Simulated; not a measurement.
# Relaxing BaCa

Method: DFT PBE, scalar-relativistic, plane waves, PAW. Run with 420 eV cutoff, 12×12×6 k-mesh, Gaussian smearing of 0.10 eV, no spin polarisation.

What was changed in BaSr: Sr → Ca on all its sites, cell and atoms relaxed.

Input:

```yaml
crystal:
  lattice:
    - [2.393688154, -3.3239123345, 0.0]
    - [2.393688154, 3.3239123345, 0.0]
    - [0.0, 0.0, 6.6267104704]
  atoms:
    - { symbol: Ba, position: [0.0, 0.0, 0.0] }
    - { symbol: Ca, position: [0.5, 0.5, 0.5] }
basis:
  ecutwfc: 420
kpoints:
  mp_grid: { grid: [12, 12, 6] }
hamiltonian:
  xc: pbe
scf:
  occupations: { method: gaussian, width: 0.1 }
output:
  forces: true
  stress: true
  eigenvalues: true
relax:
  adjacent_minimum: "off"
  f_tol: 0.01
  max_steps: 60
  cell: { stress_tol: 0.1 }
```

F is the free energy. Steps run on the plane waves of an earlier cell, but the last one, and at times one on the way, on a freshly chosen basis, so a repeated geometry can differ a little in energy.

Steps:

```
step F − F(1) (eV) largest force component (eV/Å) V (Å³/atom) P (GPa)
   1         0.0000                           0.000       52.725    -0.31
   2        -0.0021                           0.000       52.244    -0.21
   3        -0.0046                           0.000       51.053     0.06
   4        -0.0051                           0.000       51.140     0.04
   5        -0.0057                           0.000       51.462    -0.01
   6        -0.0062                           0.000       51.458     0.01
   7        -0.0062                           0.000       51.529     0.00
   8        -0.0062                           0.000       51.529     0.00
```

Relaxed structure:

```yaml
crystal:
  lattice:
    - [2.49670, -3.22297, 0.00000]
    - [2.49670, 3.22297, 0.00000]
    - [0.00000, 0.00000, 6.40366]
  atoms:
    - { symbol: Ba, position: [0.00000, 0.00000, 0.00000] }
    - { symbol: Ca, position: [0.50000, 0.50000, 0.50000] }
```

The structure is orthorhombic, space group Cmmm (No. 65). Conventional cell: a = 4.993 Å, b = 6.446 Å, c = 6.404 Å, α = 90.00°, β = 90.00°, γ = 90.00°. Ba (site symmetry mmm) has 8 Ca at 4.06 to 4.54 Å and 4 Ba at 4.08 Å as nearest neighbours. Ca (site symmetry mmm) is surrounded by 8 Ba at 4.06 to 4.54 Å and 4 Ca at 4.08 Å.

The run converged. The run took of the order of 60 core-seconds.